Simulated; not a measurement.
Problem. Each is relaxed and computed with an electronic-structure code at the r²SCAN level (PAW). Which is the only metal?
(A) TePb, rock salt
(B) NaCl, rock salt
(C) LiCl, rock salt
(D) HoSb, rock salt

Solution. D, HoSb, rock salt. HoSb: metal; LiCl: gap 7.29 eV; NaCl: gap 5.97 eV (direct); TePb: gap 1.09 eV (direct). The 4f shell is in the valence, and the state reached may lie above the lowest one. Spin orders computed, not proven ground states: HoSb, rock salt ferromagnetic. Standing as an ambient phase not checked: HoSb, rock salt. All cells were relaxed under the symmetry of their starts (and spin orders); stability against distortions was not tested throughout. No Hubbard U is applied. Spin–orbit coupling is left out wherever it is not named.

Potentials: the later of the program's two PAW sets.
